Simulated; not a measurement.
# Formation energy of CsCl-type PaTe

Level of theory: DFT, PBE, scalar-relativistic, collinear spin; plane waves to 420 eV with PAW datasets, 10×10×10 k-mesh, Gaussian smearing of 0.05 eV; PAW files: the program's generated set soft_2.

This is a trial structure: such lanthanide and actinide compounds mostly take the rock-salt structure.

Symmetry: Pm-3m, No. 221, cubic system. The conventional cell has a = 3.736 Å, b = 3.736 Å, c = 3.736 Å, α = 90.00°, β = 90.00°, γ = 90.00°. Pa (site symmetry m-3m) has 8 Te at 3.24 Å as nearest neighbours. Around Te (site symmetry m-3m) lie 8 Pa at 3.24 Å. (Shells end 15 % past the nearest neighbour.)

The elements were computed in their standard states with the same datasets, cutoff and functional (metals past bismuth relaxed, though not below 94.5 % of their measured volumes, the rest of the way estimated from pressure and bulk modulus). The compound's run is ferromagnetic, with site spin moments Pa 0.83 μB. Total energies depend on the potentials used, so only differences within one code and one set of settings carry meaning.

Energy of the relaxed cell (2 atoms, smearing extrapolated to zero): -20629.039 eV. Elements, in eV/atom: Pa -13647.811, Te -6979.958.

Task: What is the formation energy?

Result: [-20629.039 − (1 × -13647.811 + 1 × -6979.958)] / 2 = -0.63 eV/atom, or -61 kJ per mole of atoms.

The value is for 0 K, without zero-point energy. A negative value shows stability against the elements alone, not against other compounds or structures.

The moments change along the equation of state, so B0 holds a magnetic softening and is less sure. Scalar-relativistic only: spin–orbit splittings of the heavy atoms' levels are missing. The run wasn't fully tested for a lower electronic state. Site moments are of spin, integrated over atomic spheres.

Timing: 8 of the runs behind this (inputs of 2 atoms) took 3.2 to 11 s of wall time each (median 3.3 s), on 2 threads of AMD EPYC 9R45 (Zen 5). Launch command: `dft run input.yaml --threads 2 --pin off --max-ram 3072MiB --backend cpu --events-out ev --progress --plain --runs-dir out`. The hosts were shared, and the program was a development build.
